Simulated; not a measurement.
Consider the following.

AlCo₃B:
```cif
data_AlBCo3
_chemical_formula_sum 'Al1 Co3 B1'
_space_group_name_H-M_alt 'P 1'
_space_group_IT_number 1
_cell_length_a 3.74261
_cell_length_b 3.74261
_cell_length_c 3.74261
_cell_angle_alpha 90.000
_cell_angle_beta 90.000
_cell_angle_gamma 90.000
loop_
_space_group_symop_operation_xyz
  'x, y, z'
loop_
_atom_site_label
_atom_site_type_symbol
_atom_site_fract_x
_atom_site_fract_y
_atom_site_fract_z
_atom_site_occupancy
Al1 Al 0.00000 0.00000 0.00000 1
Co1 Co 0.00000 0.50000 0.50000 1
Co2 Co 0.50000 0.00000 0.50000 1
Co3 Co 0.50000 0.50000 0.00000 1
B1 B 0.50000 0.50000 0.50000 1
```
The run is spin-polarised; directions of the spins, atom by atom: 0 ↑ ↑ ↑ 0.

This is the r²SCAN-relaxed structure.

Task: All from r²SCAN in a plane-wave PAW code, unless another level is named. Predict the electronic character.

Result: metallic (no gap).

Task: Predict the formation energy from the elements (no fitted shifts).

Result: -0.14 eV/atom.

Task: What about the density of states at the Fermi level?

Result: 0.53 states/eV per atom (mean over ±0.08 eV).

Space group Pm-3m (anti-perovskite). The start of the workflow was typed in or built on a structure type; neither database checked (COD, Materials Project) lists it. Its standing as an ambient phase is unchecked. The cell was relaxed with r²SCAN under the symmetry of its start; its stability against distortions is not shown here. Magnetic state: ferromagnetic, chosen from 4 collinear starts compared on coarse meshes (ties went to the first, and starts can fall back to one state), not a proven ground state. The volume moved by -15 % from the start of the relaxation. Other orbital occupations within this spin state were not tried. The references are the lowest solids computed at this level, not always the standard phases.

Potentials: the earlier of the program's two PAW sets.
